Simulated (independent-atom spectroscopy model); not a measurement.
Angle-resolved photoemission from 0.58 nm TiN on SrTiO₃

Calculated: angle-resolved photoelectron peak ratio of a uniform film on a substrate, with effective attenuation lengths from TPP-2M inelastic mean free paths (nominal band gaps) corrected for elastic scattering by the single-scattering albedo, Dirac-Hartree-Slater cross sections, magic-angle geometry in the dipole approximation. Angles are from the surface normal. Film TiN (4.84 g/cm³) on SrTiO₃ (5.12 g/cm³), photon energy 5414.7 eV, peaks N 1s (film) and Sr 2p3/2 (substrate).

Attenuation lengths: 6.73 nm for the film peak in the film, 4.88 nm for the substrate peak in the film and 4.85 nm in the substrate.

The ratio is R = R∞·[1 − exp(−d/(L_f cos θ))]/exp(−d/(L_s cos θ)), with L_f and L_s the first two lengths and R∞ = 0.1159 the ratio of the bulk signals, which holds the third.

| emission angle (°) | film/substrate ratio |
| --- | --- |
| 0 | 0.0108 |
| 10 | 0.0110 |
| 20 | 0.0115 |
| 30 | 0.0126 |
| 40 | 0.0144 |
| 45 | 0.0157 |
| 50 | 0.0175 |
| 55 | 0.0199 |
